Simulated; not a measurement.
NaF (rock salt)

```
NaF
1.0
    0.00000     2.35058     2.35058
    2.35058     0.00000     2.35058
    2.35058     2.35058     0.00000
Na F
1 1
Direct
  0.00000   0.00000   0.00000
  0.50000   0.50000   0.50000
```

Tetragonal (Bain) path: ratio = (stretch along [001]) / (stretch normal to [001]), with the cubic cell at 1. The volume and the fractional atomic positions are held.

The numbers are results of PBE (plane waves to 420 eV, PAW, scalar-relativistic), not measurements. E is the zero-smearing estimate. Meshes differ from point to point; differences under 1 meV/atom mean nothing. k meshes: 12×12×12, 13×13×13, 14×14×14. NaF was relaxed with its symmetry unable to fall. The relaxed volume of NaF is well above the measured one; the method has no dispersion term. The zero of ΔE is the cubic cell at ratio 1.

```csv
c/a of the cube,ΔE (eV/atom)
0.660,0.711
0.694,0.488
0.707,0.423
0.729,0.330
0.763,…
0.797,…
0.831,0.085
0.866,…
0.900,0.024
0.934,0.009
0.969,0.002
1.000,0.000
1.003,0.000
1.037,0.002
1.071,0.008
1.106,0.017
1.140,0.028
```

Task: Fill in the missing entries.

Result: 
- 0.763, ΔE (eV/atom): 0.218
- 0.797, ΔE (eV/atom): 0.139
- 0.866, ΔE (eV/atom): 0.048

(Under strain, the slope of the energy per volume gives the stress and its curvature an elastic modulus.)
